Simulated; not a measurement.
A run. Input:

Input:
```yaml
crystal:
  lattice:
    - [1.6448072612, 0.949629915, 13.7899081067]
    - [-1.6448072612, 0.949629915, 13.7899081067]
    - [0.0, -1.8992598301, 13.7899081067]
  atoms:
    - { symbol: Zn, position: [0.7389027854, 0.7389027854, 0.7389027854] }
    - { symbol: Zn, position: [0.2586636138, 0.2586636138, 0.2586636138] }
    - { symbol: Zn, position: [0.1342796115, 0.1342796115, 0.1342796115] }
    - { symbol: In, position: [0.9987826273, 0.9987826273, 0.9987826273] }
    - { symbol: Ga, position: [0.8631149543, 0.8631149543, 0.8631149543] }
    - { symbol: O, position: [0.0866659507, 0.0866659507, 0.0866659507] }
    - { symbol: O, position: [0.9106513816, 0.9106513816, 0.9106513816] }
    - { symbol: O, position: [0.8153359493, 0.8153359493, 0.8153359493] }
    - { symbol: O, position: [0.1962213671, 0.1962213671, 0.1962213671] }
    - { symbol: O, position: [0.3057937577, 0.3057937577, 0.3057937577] }
    - { symbol: O, position: [0.6915530014, 0.6915530014, 0.6915530014] }
kpoints:
  mp_grid: { grid: [10, 10, 10] }
basis: { xc_grid: 2 }
hamiltonian:
  xc: pbesol
  pseudopotentials: { kind: paw }
scf:
  occupations: { method: gaussian, width: 0.01 }
relax:
  f_tol: 0.002
  max_steps: 60
  cell: { stress_tol: 0.03 }
output: { eigenvalues: true }
```

Output (shortened):

```
basis.fft_grid_basis auto: the FFT boxes are laid along the combinations [[1, 0, -1], [0, 1, -1], [0, 0, 1]] of the cell's own vectors, 3.290, 3.290 and 13.920 …
Pseudopotential: Zn, paw, valence charge 12
Pseudopotential: In, paw, valence charge 13
Pseudopotential: Ga, paw, valence charge 13
Pseudopotential: O, paw, valence charge 6
Functional definition: PBEsol
Crystal: 11 atoms, lattice volume = 129.236 Å³
Basis set: ecut = 420 eV, 2561 PW (Γ), FFT grids on a1−a3, a2−a3, a3, exchange–correlation on 48×48×192 points (8 copies of the dense FFT grid, shifted against one another)
Bands: 60, of which v1, the nominal top of the filled ones, is band 49 counted from 1 (48 counted from 0)
Symmetry: 6 space group operations
Space group: R3m (ITA 160), of the structure as read, at distance tolerance 5.1e-5 Å
k-points: 116 of 1000 (time reversal used)
SCF iter   1: F=—  HF=-22478.911213 eV  |F-HF|=—  |Δ(HF+E_count)|=         —  Δρ=1.62e-2  dr2=2.85e-1  ethr=1.77e-3  ⟨swp⟩=6.4  Hψ=26149  notcnv=0  defer=10
preconditioner: auto → Resta (q_TF=auto, 2.605 Å⁻¹)
SCF iter   2: F=—  HF=-22478.835340 eV  |F-HF|=—  |Δ(HF+E_count)|=   7.59e-2  Δρ=2.56e-3  dr2=9.41e-3  ethr=2.91e-4  ⟨swp⟩=2.5  Hψ=13459  notcnv=0  defer=596
SCF iter   3: F=—  HF=-22478.834110 eV  |F-HF|=—  |Δ(HF+E_count)|=   1.23e-3  Δρ=1.28e-3  dr2=3.59e-3  ethr=9.61e-6  ⟨swp⟩=2.9  Hψ=11781  notcnv=0  defer=596
SCF iter   4: F=—  HF=-22478.833612 eV  |F-HF|=—  |Δ(HF+E_count)|=   4.97e-4  Δρ=4.72e-4  dr2=3.06e-4  ethr=3.66e-6  ⟨swp⟩=3.1  Hψ=12706  notcnv=0  defer=596
SCF iter   5: F=—  HF=-22478.833549 eV  |F-HF|=—  |Δ(HF+E_count)|=   6.32e-5  Δρ=1.69e-4  dr2=4.81e-5  ethr=3.13e-7  ⟨swp⟩=2.0  Hψ=12028  notcnv=0  defer=596
SCF iter   6: F=—  HF=-22478.833584 eV  |F-HF|=—  |Δ(HF+E_count)|=   3.49e-5  Δρ=1.02e-4  dr2=1.08e-5  ethr=4.90e-8  ⟨swp⟩=2.0  Hψ=11703  notcnv=0  defer=596
SCF iter   7: F=—  HF=-22478.833584 eV  |F-HF|=—  |Δ(HF+E_count)|=   3.85e-7  Δρ=3.87e-5  dr2=1.57e-6  ethr=1.10e-8  ⟨swp⟩=2.0  Hψ=10203  notcnv=0  defer=596
SCF iter   8: F=—  HF=-22478.833584 eV  |F-HF|=—  |Δ(HF+E_count)|=   1.05e-7  Δρ=1.32e-5  dr2=2.30e-7  ethr=1.60e-9  ⟨swp⟩=2.0  Hψ=11336  notcnv=0  defer=596
SCF iter   9: F=-22478.833584 eV  HF=-22478.833584 eV  |F-HF|=3.19e-8  |Δ(HF+E_count)|=   1.33e-7  Δρ=9.04e-6  dr2=8.42e-8  ethr=1.02e-10  ⟨swp⟩=10.4  Hψ=31377  notcnv=0
SCF 1 converged in 9 iterations: F = -22478.833584 eV  dr2 = 8.42e-8
relax step   1: F+E_penalty+E_count = -22478.83358370 eV  Δ(F+E_penalty+E_count) = +0.000e0 eV  max|allowed force component| = 3.248e-3 eV/Å  Δτ_max = 0.0000 Å  P = +0.004 GPa  Ω = 129.236 Å³  (9 SCF iters, dr2 threshold 1.00e-7 eV, accepted)
Crystal: 11 atoms, lattice volume = 129.239 Å³
iter 1 solved again at ethr=3.39e-10 eV; its pass at ethr=3.10e-3 eV (dr2=3.32e-7 eV) is discarded
SCF iter   1: F=—  HF=-22478.833545 eV  |F-HF|=—  |Δ(HF+E_count)|=         —  Δρ=2.24e-5  dr2=3.39e-7  ethr=3.39e-10  ⟨swp⟩=2.3  Hψ=23815  notcnv=0
preconditioner: auto → Resta (q_TF=auto, 2.605 Å⁻¹)
SCF iter   2: F=—  HF=-22478.833570 eV  |F-HF|=—  |Δ(HF+E_count)|=   2.54e-5  Δρ=9.42e-6  dr2=5.51e-8  ethr=3.39e-10  ⟨swp⟩=2.0  Hψ=12537  notcnv=0
SCF iter   3: F=—  HF=-22478.833570 eV  |F-HF|=—  |Δ(HF+E_count)|=   4.70e-9  Δρ=4.49e-6  dr2=1.71e-8  ethr=5.62e-11  ⟨swp⟩=2.0  Hψ=10585  notcnv=0
SCF iter   4: F=—  HF=-22478.833570 eV  |F-HF|=—  |Δ(HF+E_count)|=   2.88e-9  Δρ=1.37e-6  dr2=2.68e-9  ethr=1.74e-11  ⟨swp⟩=2.0  Hψ=10698  notcnv=0
SCF iter   5: F=—  HF=-22478.833570 eV  |F-HF|=—  |Δ(HF+E_count)|=  7.71e-10  Δρ=6.97e-7  dr2=8.60e-10  ethr=1.00e-12  ⟨swp⟩=4.4  Hψ=24693  notcnv=0
SCF iter   6: F=-22478.833570 eV  HF=-22478.833570 eV  |F-HF|=3.27e-11  |Δ(HF+E_count)|=  2.47e-10  Δρ=3.06e-7  dr2=1.23e-10  ethr=1.00e-12  ⟨swp⟩=4.1  Hψ=23979  notcnv=0
SCF 2 converged in 6 iterations: F = -22478.833570 eV  dr2 = 1.23e-10
relax step   2: F+E_penalty+E_count = -22478.83357031 eV  Δ(F+E_penalty+E_count) = +1.339e-5 eV  max|allowed force component| = 1.525e-3 eV/Å  Δτ_max = 0.0002 Å  P =  0.000 GPa  Ω = 129.239 Å³  energy of the carried Pulay correction = -1.406e-5 eV  (6 SCF …
Crystal: 11 atoms, lattice volume = 129.239 Å³
iter 1 solved again at ethr=9.95e-8 eV; its pass at ethr=3.10e-3 eV (dr2=9.75e-5 eV) is discarded
SCF iter   1: F=—  HF=-22478.833559 eV  |F-HF|=—  |Δ(HF+E_count)|=         —  Δρ=2.95e-6  dr2=4.04e-9  ethr=9.95e-8  ⟨swp⟩=3.5  Hψ=46302  notcnv=0
preconditioner: auto → Resta (q_TF=auto, 2.605 Å⁻¹)
SCF iter   2: F=—  HF=-22478.833585 eV  |F-HF|=—  |Δ(HF+E_count)|=   2.66e-5  Δρ=1.71e-6  dr2=1.83e-9  ethr=4.13e-12  ⟨swp⟩=3.0  Hψ=18152  notcnv=0
SCF iter   3: F=—  HF=-22478.833585 eV  |F-HF|=—  |Δ(HF+E_count)|=  2.47e-10  Δρ=9.83e-7  dr2=4.98e-10  ethr=1.87e-12  ⟨swp⟩=2.0  Hψ=9953  notcnv=0
SCF iter   4: F=—  HF=-22478.833585 eV  |F-HF|=—  |Δ(HF+E_count)|=  5.82e-11  Δρ=6.97e-7  dr2=2.60e-10  ethr=1.00e-12  ⟨swp⟩=1.0  Hψ=6960  notcnv=0
SCF iter   5: F=-22478.833585 eV  HF=-22478.833585 eV  |F-HF|=7.28e-12  |Δ(HF+E_count)|=  7.28e-11  Δρ=8.34e-8  dr2=1.08e-11  ethr=1.00e-12  ⟨swp⟩=3.1  Hψ=25095  notcnv=0
SCF 3 converged in 5 iterations: F = -22478.833585 eV  dr2 = 1.08e-11
relax step   3: F+E_penalty+E_count = -22478.83358529 eV  Δ(F+E_penalty+E_count) = -1.498e-5 eV  max|allowed force component| = 1.524e-3 eV/Å  Δτ_max = 0.0000 Å  P =  0.000 GPa  Ω = 129.239 Å³  stress off target by 8.08e-3 GPa  SCF on the basis re-selected at …
basis re-selected at this cell: Δ(F+E_penalty+E_count) = -1.498e-5 eV, ΔP = +0.000 GPa vs the last step
the relaxation is at rest under the 6 symmetry operations that the run kept from its start: a minimum is not shown …
SCF converged after 5 iterations
Stability not checked: this state was not tested for a lower state beside it, because too few of the mixer's solves of this state at the end of the SCF gave a …
Free energy (F): -22478.833585 eV
Harris-Foulkes:  -22478.833585 eV  (|F-HF|=7.28e-12)
Internal energy: -22478.833585 eV  (E = F + TS)
E sigma→0 (E₀):  -22478.833585 eV
Fermi energy:    8.402414 eV
--- Per-component energies (eV) ---
  E_band       = 74.183977
  E_kinetic    = 1803.125501
  E_local      = -10090.050625  (includes V_loc(G=0)·N_el)
  E_nonlocal   = 2959.692579
  E_hartree    = 4216.838661
  E_xc         = -1119.902600
  E_vxc        = -869.485803  (∫ρ·V_xc dr)
  E_paw        = -12348.522450  (= ΣΔE_a)
  E_vpaw       = -2162.788519  (= ΣTr[D̂ρ^β])
  E_aug_tail   = 0.013507  (compensation charges beyond the density's cutoff)
  E_ewald      = -7903.730831
  E_core_change = 3.702673  (= ΣΔE_core)
  E_smearing   =  0.000000  (= −TS)
  E_closure    = 0.000000  (closes the sum)
  Σ components = -22478.833585   (vs F -22478.833585, Δ=0.00e0)
  [band-id]    e_kinetic+e_local+e_nonlocal+2·e_hartree+e_vxc+e_vpaw+e_augmentation_tail = 74.183962   (vs E_band 74.183977, Δ=-1.51e-5)
--- Forces (eV/Å), atoms counted from 1 ---
  atom   1  Zn     0.00000000     0.00000000    -0.00069520
  atom   2  Zn     0.00000000     0.00000000     0.00080300
  atom   3  Zn     0.00000000     0.00000000    -0.00152370
  atom   4  In     0.00000000     0.00000000    -0.00000465
  atom   5  Ga     0.00000000     0.00000000     0.00023235
  atom   6  O      0.00000000     0.00000000     0.00092922
  atom   7  O      0.00000000     0.00000000     0.00030840
  atom   8  O      0.00000000     0.00000000    -0.00056252
  atom   9  O      0.00000000     0.00000000    -0.00006035
  atom  10  O      0.00000000     0.00000000     0.00003872
  atom  11  O      0.00000000     0.00000000     0.00053423
  max |Σ_I F_I| component: 5.12e-7 eV/Å
--- Stress (GPa, compression-positive) ---
       -0.004469       0.000000       0.000000
        0.000000      -0.004469       0.000000
        0.000000       0.000000       0.008082
  P = ⅓ Tr σ = -0.0003 GPa (-0.003 kbar)
--- Band table (eV; the first three rows and the last of 116) ---
  k-point 0: bands = ["-11.3044", "-10.0862", "-9.7255", "-9.5491", "-9.2949", "-8.8456", "-5.8935", "-5.8935", "-5.4174", "-5.4174", "-4.9393", "-4.8442", "-4.8442", "-4.7167", "-4.4364", "-4.4364", "1.9953", "2.3238", "2.4848", "2.4848", "2.5638", "2.5638", …
  k-point 1: bands = ["-11.2408", "-10.0149", "-9.6820", "-9.5280", "-9.2665", "-8.8948", "-5.8748", "-5.8685", "-5.4291", "-5.4191", "-4.9368", "-4.8086", "-4.7668", "-4.6918", "-4.4409", "-4.4270", "2.0337", "2.3145", "2.4070", "2.5182", "2.5201", "2.5904", …
  k-point 2: bands = ["-11.0685", "-9.8259", "-9.5693", "-9.4733", "-9.1995", "-9.0011", "-5.8084", "-5.8017", "-5.4598", "-5.4234", "-4.9354", "-4.7256", "-4.6888", "-4.5952", "-4.4392", "-4.3111", "2.0073", "2.1099", "2.3142", "2.4106", "2.6004", "2.6025", …
  k-point 115: bands = ["-11.3043", "-10.0928", "-9.6917", "-9.5783", "-9.2961", "-8.8424", "-5.8935", "-5.8935", "-5.4174", "-5.4174", "-4.9400", "-4.8442", "-4.8442", "-4.7161", "-4.4364", "-4.4364", "2.0287", "2.2859", "2.4849", "2.4849", "2.5218", …
--- Relaxed structure (2 steps of the walk, 2 accepted, 1 SCFs on fresh bases) ---
  F+E_penalty+E_count = -22478.83358529 eV   max|allowed force component| = 1.524e-3 eV/Å   (the final SCF, on the basis selected at the relaxed cell)
  cell:  # Å, volume = 129.2385 Å³
    - [1.6448074874403054, 0.9496300456221057, 13.790219231708107]
    - [-1.6448074874403054, 0.9496300456221057, 13.790219231708107]
    - [0.0, -1.8992600912942108, 13.790219231704665]
  atoms:
    - { symbol: Zn, position: [0.7389054037054452, 0.7389054037054452, 0.7389054037054451] }
    - { symbol: Zn, position: [0.2586635497177125, 0.2586635497177125, 0.25866354971771244] }
    - { symbol: Zn, position: [0.13427744015492926, 0.13427744015492926, 0.13427744015492923] }
    - { symbol: In, position: [0.9987836462268653, 0.9987836462268653, 0.9987836462268652] }
    - { symbol: Ga, position: [0.8631137316344195, 0.8631137316344195, 0.8631137316344195] }
    - { symbol: O, position: [0.08666693276358525, 0.08666693276358525, 0.08666693276358524] }
    - { symbol: O, position: [0.910650117504106, 0.910650117504106, 0.910650117504106] }
    - { symbol: O, position: [0.8153343315003159, 0.8153343315003159, 0.8153343315003159] }
    - { symbol: O, position: [0.1962195361604294, 0.1962195361604294, 0.1962195361604294] }
    - { symbol: O, position: [0.3057922293458453, 0.3057922293458453, 0.3057922293458454] }
    - { symbol: O, position: [0.6915580813863459, 0.6915580813863459, 0.6915580813863459] }
```

Cost: about 4 core-minutes (a rough figure) on shared cores.

The workflow started from a Materials Project entry (that database holds measured and hypothetical structures alike); the Crystallography Open Database copy checked does not list it. Its standing as an ambient phase is unchecked. Symmetry was held in the PBEsol relaxation; its stability against distortions is not shown here. Scalar-relativistic: spin–orbit coupling is off unless named, which matters more the heavier the elements.

Potentials: the later of the program's two PAW sets.

The program is a plane-wave DFT code.
